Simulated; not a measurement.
Data:

Fe4N:
```yaml
crystal:
  lattice:
    - [3.78686, 0.00000, 0.00000]
    - [0.00000, 3.78686, 0.00000]
    - [0.00000, 0.00000, 3.78686]
  atoms:
    - { symbol: Fe, position: [0.00000, 0.50000, 0.50000] }
    - { symbol: Fe, position: [0.50000, 0.00000, 0.50000] }
    - { symbol: Fe, position: [0.50000, 0.50000, 0.00000] }
    - { symbol: Fe, position: [0.00000, 0.00000, 0.00000] }
    - { symbol: N, position: [0.50000, 0.50000, 0.50000] }
```
The run is spin-polarised.

This is the PBE-relaxed structure.

**Question.** All from PBE (plane waves, PAW), unless another level is named. Estimate the magnetic order.

**Answer.** ferromagnetic.

Space group Pm-3m. The workflow started from a Materials Project entry (that database holds measured and hypothetical structures alike). The cell is the antiperovskite structure of the known phase γ′-Fe4N. Whether it is the stable phase at ambient conditions was not checked. The cell was relaxed with PBE under the symmetry of its start; whether a distortion lowers the energy is not shown. The final state is ferromagnetic, chosen from 5 collinear starts compared on coarse meshes (ties went to the first, and starts can fall back to one state), not a proven ground state. No Hubbard U is applied.

Potentials: the later of the program's two PAW sets.
